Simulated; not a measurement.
C:
```
CELL_PARAMETERS angstrom
      3.62227     0.00000     0.00000
      0.00000     3.62227     0.00000
      0.00000     0.00000    29.00000
ATOMIC_POSITIONS crystal
  C  0.00000 0.00000 0.50000
  C  0.50000 0.50000 0.50000
  C  0.12981 0.62981 0.52085
  C  0.87019 0.37019 0.52085
  C  0.62981 0.87019 0.47915
  C  0.37019 0.12981 0.47915
```
The layer is periodic in x and y and isolated along z.

In-plane strain on the r²SCAN+D4-relaxed layer, atoms relaxed; r²SCAN+D4 (plane waves, PAW). Uniaxial strain lowers the symmetry to P2_12_12; biaxial strain keeps it. All cells hold six atoms, so the layer's own buckling can change but rippling over longer distances under compression is not allowed; words on stability below refer to the unstrained layer.

```
strain x / y (%)  ΔE (meV/atom)  tension xx (N/m)  tension yy (N/m)  thickness (Å)
----------------  -------------  ----------------  ----------------  -------------
-4 / -4                    58.4            -11.30            -11.30           1.32
-2 / -2                    14.4             -5.42             -5.42           1.27
-1 / 0                      1.9             -2.85              0.23           1.22
0 / 0                       0.0              0.00              0.00           1.21
1 / 0                       1.9              2.81             -0.24           1.20
2 / 2                      13.9              4.95              4.95           1.16
4 / 4                      54.5              9.41              9.41           1.11
```

Space group P-42_1m (buckled pentagonal (penta-graphene)-type). The layer was typed in or built on a layer type; whether it exists free-standing was not checked. The r²SCAN+D4 relaxation kept the symmetry of its start; whether a distortion lowers the energy is not shown.

Potentials: the later of the program's two PAW sets.
